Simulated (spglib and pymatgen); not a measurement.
Mg(AlGe)₂ in P-3m1

Space group P-3m1 (No. 164); a = 4.094 Å, b = 4.094 Å, c = 6.754 Å, α = 90.00°, β = 90.00°, γ = 120.00°

```tsv
atom	site	symmetry	x	y	z
Mg	1a	-3m.	0.0000	0.0000	0.0000
Al	2d	3m.	0.6667	0.3333	0.3676
Ge	2d	3m.	0.3333	0.6667	0.2431
```

All Al atoms are moved by 0.15 Å along [100], the rest is kept.

Problem. What space group results, and how do the sites split?

Solution. Monoclinic, point group 2 (order 2, from 12), Pearson symbol mS10. Geometry alone; nothing is said of energy. Sites in one of the equivalent settings:

Space group C2 (No. 5); a = 7.090 Å, b = 4.094 Å, c = 6.754 Å, α = β = γ = 90.00°

```csv
atom,site,symmetry,x,y,z
Mg,2a,2,0.0000,0.0000,0.0000
Al,4c,1,0.1667,0.4634,0.3676
Ge,4c,1,0.3333,0.0000,0.2431
```

Coordinates from mp-1232292 of the Materials Project (computed, not measured). Analysis: spglib and pymatgen, 0.01 Å.
